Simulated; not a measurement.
Unnamed-code input:

Unnamed-code input:
```yaml
crystal:
  lattice:
    - [5.1410054235, 0.0, 0.0]
    - [0.0, 3.6092369372, 0.0]
    - [-1.1956585412, 0.0, 9.1486017392]
  atoms:
    - { symbol: Hf, position: [0.2850412783, 0.75, 0.6508063439] }
    - { symbol: Hf, position: [0.7149587217, 0.25, 0.3491936561] }
    - { symbol: S, position: [0.8771091324, 0.75, 0.1792103725] }
    - { symbol: S, position: [0.1228908676, 0.25, 0.8207896275] }
    - { symbol: S, position: [0.2379694305, 0.25, 0.4484043333] }
    - { symbol: S, position: [0.7620305695, 0.75, 0.5515956667] }
    - { symbol: S, position: [0.5269484171, 0.25, 0.8205554647] }
    - { symbol: S, position: [0.4730515829, 0.75, 0.1794445353] }
kpoints:
  mp_grid: { grid: [6, 8, 3] }
hamiltonian:
  xc: r2scan
  pseudopotentials: { kind: paw }
scf:
  occupations: { method: gaussian, width: 0.01 }
relax:
  f_tol: 0.01
  max_steps: 60
  cell: { stress_tol: 0.008 }
output: { eigenvalues: true }
```

Output (shortened):

```
Relaxation: its limit of steps is 60 (relax.max_steps)
Pseudopotentials: kind: paw
Pseudopotential: Hf, paw, valence charge 26
Pseudopotential: S, paw, valence charge 6
Functional definition: r2SCAN
Crystal: 8 atoms, lattice volume = 169.753 Å³
Basis set: ecut = 500 eV, 4329 PW (Γ), exchange–correlation on 160×108×288 points (64 copies of the dense FFT grid, shifted against one another)
Bands: 53, of which v1, the nominal top of the filled ones, is band 44 counted from 1 (43 counted from 0)
Symmetry: 4 space group operations
Space group: P21/m (ITA 11), of the structure as read, at distance tolerance 5.5e-5 Å
k-points: 50 of 144
PAW frozen core: Hf, regenerated for the run's functional
PAW frozen core: S, regenerated for the run's functional
Initial wavefunctions: pseudopotential atomic-orbital guess
Eigensolver: davidson
Functional: x = r2scan, c = r2scan; τ floored in thin density (d = 2e-4 eV/Å³)
all-band conjugate gradients solve this SCF's bands
SCF 1 converged in 8 iterations: F = -36911.993163 eV  dr2 = 1.89e-8
relax step   1: F+E_penalty+E_count = -36911.99316349 eV  Δ(F+E_penalty+E_count) = +0.000e0 eV  max|allowed force component| = 4.808e-3 eV/Å  Δτ_max = 0.0000 Å  P = -0.003 GPa  Ω = 169.753 Å³  (8 SCF iters, dr2 threshold 1.00e-7 eV, accepted)
density extrapolation: transplant  |δρ|_rms = 4.205e-2 e/Å³  SAD shift = 4.474e-3 e/Å³
Crystal: 8 atoms, lattice volume = 169.733 Å³
Initial density: handed on by an earlier stage of this run
Initial wavefunctions: those handed on with the density
SCF 2 converged in 7 iterations: F = -36911.993141 eV  dr2 = 4.90e-11
relax step   2: F+E_penalty+E_count = -36911.99314107 eV  Δ(F+E_penalty+E_count) = +2.242e-5 eV  max|allowed force component| = 1.314e-2 eV/Å  Δτ_max = 0.0024 Å  P =  0.000 GPa  Ω = 169.733 Å³  energy of the carried Pulay correction = +2.869e-6 eV  (7 SCF …
density extrapolation: transplant  |δρ|_rms = 4.205e-2 e/Å³  SAD shift = 4.420e-3 e/Å³
Crystal: 8 atoms, lattice volume = 169.722 Å³
SCF 3 converged in 10 iterations: F = -36911.993175 eV  dr2 = 7.95e-14
relax step   3: F+E_penalty+E_count = -36911.99317463 eV  Δ(F+E_penalty+E_count) = -1.114e-5 eV  max|allowed force component| = 1.187e-3 eV/Å  Δτ_max = 0.0008 Å  P = -0.003 GPa  Ω = 169.722 Å³  energy of the carried Pulay correction = +3.908e-6 eV  (10 SCF iters, accepted)
Crystal: 8 atoms, lattice volume = 169.722 Å³
Initial wavefunctions: pseudopotential atomic-orbital guess (no wavefunctions were taken with the density)
SCF 4 converged in 9 iterations: F = -36911.993172 eV  dr2 = 6.04e-13
relax step   4: F+E_penalty+E_count = -36911.99317154 eV  Δ(F+E_penalty+E_count) = +3.088e-6 eV  max|allowed force component| = 1.187e-3 eV/Å  Δτ_max = 0.0000 Å  P = -0.003 GPa  Ω = 169.722 Å³  stress off target by 5.67e-3 GPa  SCF on the basis re-selected at …
SCF converged after 9 iterations
Stability not checked: this state was not tested for a lower state beside it, because too few of the mixer's solves of this state at the end of the SCF gave a …
Free energy (F): -36911.993172 eV
Harris-Foulkes:  -36911.993172 eV  (|F-HF|=2.18e-11)
Internal energy: -36911.993172 eV  (E = F + TS)
E sigma→0 (E₀):  -36911.993172 eV
Fermi energy:    9.099839 eV
--- Per-component energies (eV) ---
  E_band       = -472.063681
  E_kinetic    = 1483.191120
  E_local      = -18285.221599  (includes V_loc(G=0)·N_el)
  E_nonlocal   = -2326.794397
  E_hartree    = 8467.131013
  E_xc         = -1117.077694
  E_vxc        = -1153.034374  (∫ρ·V_xc dr)
  E_paw        = -17557.640442  (= ΣΔE_a)
  E_vpaw       = 2820.386133  (= ΣTr[D̂ρ^β])
  E_aug_tail   = 0.000004  (compensation charges beyond the density's cutoff)
  E_vtau       = 55.147452  (kinetic-family band-sum trace: ∫τ·v_τ [+ j·A + Jᵃ·Aᵃ] dr)
  E_ewald      = -7575.565620
  E_core_change = -0.015557  (= ΣΔE_core)
  E_smearing   =  0.000000  (= −TS)
  E_closure    =  0.000000  (closes the sum)
  Σ components = -36911.993172   (vs F -36911.993172, Δ=0.00e0)
--- Forces (eV/Å), atoms counted from 1 ---
  atom   1  Hf    -0.00041467     0.00000000     0.00044706
  atom   2  Hf     0.00041467     0.00000000    -0.00044706
  atom   3  S     -0.00105377     0.00000000     0.00041123
  atom   4  S      0.00105377     0.00000000    -0.00041123
  atom   5  S     -0.00002201     0.00000000     0.00024223
  atom   6  S      0.00002201     0.00000000    -0.00024223
  atom   7  S     -0.00118717     0.00000000    -0.00007723
  atom   8  S      0.00118717     0.00000000     0.00007723
  max |Σ_I F_I| component: 2.17e-19 eV/Å
--- Stress (GPa, compression-positive) ---
       -0.003322       0.000000       0.000870
        0.000000      -0.000372       0.000000
        0.000870       0.000000      -0.005344
  P = ⅓ Tr σ = -0.0030 GPa (-0.030 kbar)
  The stress holds the Pulay correction. Without it, at fixed plane waves, as pw.x and ABINIT print it: P = -0.0212 GPa
  The stress includes an estimate of the error left by incomplete SCF convergence (largest component 0.0000 GPa).
--- Band table (eV; the first three rows and the last of 50) ---
  k-point 0: bands = ["-55.1080", "-55.1072", "-23.1980", "-23.1709", "-23.0805", "-23.0734", "-23.0276", "-23.0092", "-7.4006", "-7.1566", "-4.8579", "-3.7996", "-3.5671", "-3.5653", "-3.5556", "-3.5412", "-3.5345", "-3.5312", "-3.5278", "-3.5275", …
  k-point 1: bands = ["-55.1080", "-55.1072", "-23.1980", "-23.1709", "-23.0805", "-23.0734", "-23.0276", "-23.0092", "-7.3445", "-7.2222", "-4.8436", "-3.7998", "-3.5671", "-3.5653", "-3.5566", "-3.5382", "-3.5345", "-3.5311", "-3.5277", "-3.5276", …
  k-point 2: bands = ["-55.1074", "-55.1067", "-23.1922", "-23.1682", "-23.1028", "-23.0974", "-23.0246", "-23.0076", "-7.3239", "-7.1104", "-4.8062", "-3.7976", "-3.5649", "-3.5645", "-3.5557", "-3.5434", "-3.5401", "-3.5379", "-3.5290", "-3.5280", …
  k-point 49: bands = ["-55.1038", "-55.1038", "-23.2365", "-23.2365", "-23.1516", "-23.1516", "-23.0061", "-23.0061", "-6.7189", "-6.7189", "-3.9125", "-3.9125", "-3.5895", "-3.5895", "-3.5618", "-3.5618", "-3.5443", "-3.5443", "-3.5259", "-3.5259", …
  band table: 53 of 53 bands, residual norms ≤ 1.0e-3 eV
--- Relaxed structure (3 steps of the walk, 2 accepted, 1 SCFs on fresh bases) ---
  F+E_penalty+E_count = -36911.99317154 eV   max|allowed force component| = 1.187e-3 eV/Å   (the final SCF, on the basis selected at the relaxed cell)
to start a new deck from the relaxed geometry:
  cell:  # Å, volume = 169.7219 Å³
    - [5.141599510152746, 0.0, 0.00016253387538063614]
    - [0.0, 3.6091970183719755, -2.3176065081791684e-19]
    - [-1.195507474851992, -5.95854489428448e-19, 9.145918249143444]
  atoms:
    - { symbol: Hf, position: [0.28500481397615146, 0.7499999999999999, 0.6508122107800673] }
    - { symbol: Hf, position: [0.7149951860238484, 0.24999999999999997, 0.3491877892199325] }
    - { symbol: S, position: [0.8770933661330504, 0.7499999999999999, 0.17914625786043986] }
    - { symbol: S, position: [0.12290663386694961, 0.24999999999999997, 0.8208537421395601] }
    - { symbol: S, position: [0.237962893930041, 0.24999999999999997, 0.44832392777515717] }
    - { symbol: S, position: [0.7620371060699591, 0.7499999999999999, 0.5516760722248427] }
    - { symbol: S, position: [0.5268706551633402, 0.24999999999999997, 0.82062531291481] }
    - { symbol: S, position: [0.4731293448366598, 0.7499999999999999, 0.17937468708518992] }
```

Cost: roughly 3 core-minutes on shared cores.

Space group P2_1/m. The workflow started from a Materials Project entry (that database holds measured and hypothetical structures alike); the Crystallography Open Database copy checked does not list it. Its standing as an ambient phase is unchecked. The r²SCAN relaxation kept the symmetry of its start; whether a distortion lowers the energy is not shown. No spin polarisation was allowed. A crystal of weakly bound layers computed without a dispersion correction: the cell and the soft elastic constants depend strongly on that. Scalar-relativistic: spin–orbit coupling is off unless named, which matters more the heavier the elements.

Potentials: the later of the program's two PAW sets.

The unnamed code is a plane-wave DFT program.
